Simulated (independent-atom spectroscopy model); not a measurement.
# HfNCl: microprobe k-ratios

Material: HfNCl, density 7.225 g/cm³ (from a DFT-relaxed cell). Simulated microprobe data: single-scattering Monte Carlo (8000 tracks, Dirac elastic cross sections, Joy-Luo stopping), k-ratios against notional pure-element standards, absorption on the way out, no fluorescence or Coster-Kronig feeding. H to Be give no line. Absorption of lines under 1 keV comes from tables that are poor there, so their k-ratios are uncertain by tens of per cent; lines near an edge of the matrix are ill-defined too.

Beam 5 keV at normal incidence, take-off angle 52.5°.

| line | mass share (%) | k-ratio | k / mass fraction | escaping fraction | mean depth (nm) |
| --- | --- | --- | --- | --- | --- |
| Hf Mα | 78.3 | 0.679 | 0.87 | 0.96 | 40 |
| N Kα | 6.1 | 0.0668 | 1.09 | 0.60 | 50 |
| Cl Kα | 15.6 | 0.206 | 1.32 | 0.95 | 31 |

Run: 0.58 s of CPU time on 1 thread of Intel(R) Xeon(R) Processor @ 2.60GHz (shared host), peak memory 0.87 GiB. The time includes the standards where they had not yet been cached.
